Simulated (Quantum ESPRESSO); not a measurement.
Field gradients of K2SnBr6 from a PBE PAW density (pw.x of a modified build of Quantum ESPRESSO, JTH datasets) with the all-electron reconstruction of Petrilli and co-workers. The input of pw.x:

```
&CONTROL
  calculation = 'scf'
  prefix = 'x'
  pseudo_dir = './pseudo'
  outdir = './out'
  tprnfor = .true.
/
&SYSTEM
  ibrav = 0
  nat = 9
  ntyp = 3
  ecutwfc = 40
  ecutrho = 160
  occupations = 'fixed'
  nbnd = 41
/
&ELECTRONS
  conv_thr = 1e-11
/
ATOMIC_SPECIES
K 39.098 K.GGA_PBE-JTH.UPF
Sn 118.710 Sn.GGA_PBE-JTH.UPF
Br 79.904 Br.GGA_PBE-JTH.UPF
CELL_PARAMETERS angstrom
    0.000000000000     5.323745000000     5.323745000000
    5.323745000000     0.000000000000     5.323745000000
    5.323745000000     5.323745000000     0.000000000000
ATOMIC_POSITIONS crystal
K      0.750000000000     0.750000000000     0.750000000000
K      0.250000000000     0.250000000000     0.250000000000
Sn     0.000000000000     0.000000000000     0.000000000000
Br     0.245500000000     0.245500000000     0.754500000000
Br     0.754500000000     0.754500000000     0.245500000000
Br     0.754500000000     0.245500000000     0.245500000000
Br     0.245500000000     0.754500000000     0.754500000000
Br     0.245500000000     0.754500000000     0.245500000000
Br     0.754500000000     0.245500000000     0.754500000000
K_POINTS automatic
4 4 4 0 0 0
```
The geometry is a computed Materials Project entry, not a measured one. It is K2SnBr6 in Fm-3m; whether this form has been observed was not checked. Stability against distortions was not tested. Forces on the atoms reach 0.20 eV/Å at this level.

Vzz is the sum of three terms, each taken along its main axis: the smooth valence density, the ions (nucleus and frozen core) with the augmentation charges of all other spheres, and the all-electron minus smooth density in the atom's own sphere. The split hangs on the datasets.  Cores are frozen. Against all-electron runs on small test molecules, this scheme's |Vzz| missed by −5 % on Br.

```tsv
site	smooth valence density	ions and other spheres	own sphere	Vzz (a.u.)
Br (atoms 4, 5, 6, 7, 8, 9)	-0.026	0.120	[?]	[?]
```

Q: What belongs in the gaps?

A: 
- Br (atoms 4, 5, 6, 7, 8, 9), own sphere: 3.472
- Br (atoms 4, 5, 6, 7, 8, 9), Vzz (a.u.): 3.565
